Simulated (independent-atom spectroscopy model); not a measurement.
Calculated for a thin film: kinematic factor at the mean atomic weight, Rutherford cross section in the laboratory frame with L'Ecuyer screening, area = atoms × cross section. Energy loss, isotope splitting and nuclear resonances are left out, resolution is ideal, and atoms about as light as the ion give no peak. Conditions: 2 MeV ⁴He ions, scattering angle 160°.

Q: Every element of the compound shows at least one peak. Which elements are present, and in what ratio?

```tsv
energy (keV)	relative intensity
1600	37.9
1679	100.0
```

In this model the signal per atom, relative to the largest, is 0.631 for the peak at 1600, 1.00 for the peak at 1679.

A: Y₅Ga₃. Assignments: 1600 Ga, 1679 Y. Intensity over signal per atom gives Ga 37.9/0.631 ≈ 60, Y 100.0/1.00 ≈ 100, in the ratio 3 : 5.
